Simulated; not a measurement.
ScAl$_{3}$N$_{4}$:
```
CELL_PARAMETERS angstrom
      3.43558     0.00000     0.00000
     -1.71779     2.97530     0.00000
      0.00000     0.00000     8.36410
ATOMIC_POSITIONS crystal
  Al 0.00000 0.00000 0.75950
  Al 0.33333 0.66667 0.00000
  N  0.00000 0.00000 0.00000
  N  0.33333 0.66667 0.23775
  Al 0.00000 0.00000 0.24050
  Sc 0.33333 0.66667 0.50000
  N  0.00000 0.00000 0.50000
  N  0.33333 0.66667 0.76225
```

Tensor components refer to the Cartesian frame of this cell.

Question: Give the proper piezoelectric stress tensor with relaxed ions from plane-wave PAW PBEsol.

Answer: In C/m², rows x, y, z, Voigt columns; mesh uncertainty up to 0.00.
```
 0.00   0.00   0.00   0.00   0.00   0.14
 0.14  -0.14   0.00   0.00   0.00   0.00
 0.00   0.00   0.00   0.00   0.00   0.00
```

The elastic tensor of the same run (GPa):

```
 287   179   126   0.0   0.0   0.0
 179   287   126   0.0   0.0   0.0
 126   126   334   0.0   0.0   0.0
 0.0   0.0   0.0   177   0.0   0.0
 0.0   0.0   0.0   0.0   177   0.0
 0.0   0.0   0.0   0.0   0.0  54.0
```

Question: Convert to strain constants d = e·S.

Answer: In pC/N:
```
 0.0   0.0   0.0   0.0   0.0   2.6
 1.3  -1.3   0.0   0.0   0.0   0.0
 0.0   0.0   0.0   0.0   0.0   0.0
```

Space group P-6m2. The start of the workflow was typed in or built on a structure type; neither database checked (COD, Materials Project) lists it. Its standing as an ambient phase is unchecked. The cell was relaxed with PBEsol under the symmetry of its start; whether a distortion lowers the energy is not shown. No spin polarisation was allowed. Signs of piezoelectric constants follow the polarity of the cell as given.

Potentials: the earlier of the program's two PAW sets. The files were generated under PBE; for other functionals the program regenerates the frozen cores, and for LDA and PBEsol the local potential too.
